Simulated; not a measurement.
hypothetical Te (diamond), conventional cell a = 7.1853 Å, b = 7.1853 Å, c = 7.1853 Å, α = 90.00°, β = 90.00°, γ = 90.00°. The calculation uses the primitive cell of 2 atoms, to which meshes and values per cell refer.

Equation-of-state scan: isotropic scaling of the cell above, V₀ being its volume. Symmetry pins the atoms to their sites.

The numbers are results of PBE (plane waves to 420 eV, PAW, scalar-relativistic), not measurements. k mesh 11×11×11 (Γ-centred), Fermi-Dirac smearing 0.05 eV. The energy includes the smearing's −TS. Spin-orbit coupling is left out, though Te is heavy. Te was placed on the diamond prototype; in this space group it isn't among the measured cells at hand, so it is a hypothetical phase, unless it forms under other conditions. Te was relaxed with its symmetry unable to fall. ΔE is measured from the relaxed starting cell.

```json
[
 {"V (Å³/atom)": "41.734", "ΔE (meV/atom)": "…"},
 {"V (Å³/atom)": "42.893", "ΔE (meV/atom)": "…"},
 {"V (Å³/atom)": "44.052", "ΔE (meV/atom)": "11"},
 {"V (Å³/atom)": "45.211", "ΔE (meV/atom)": "3"},
 {"V (Å³/atom)": "46.371", "ΔE (meV/atom)": "0"},
 {"V (Å³/atom)": "47.530", "ΔE (meV/atom)": "2"},
 {"V (Å³/atom)": "48.689", "ΔE (meV/atom)": "9"},
 {"V (Å³/atom)": "49.849", "ΔE (meV/atom)": "19"},
 {"V (Å³/atom)": "51.008", "ΔE (meV/atom)": "32"}
]
```

Q: Some entries are withheld; supply them.

A: 
- 41.734, ΔE (meV/atom): 46
- 42.893, ΔE (meV/atom): 25

(Under strain, the slope of the energy per volume gives the stress and its curvature an elastic modulus.)
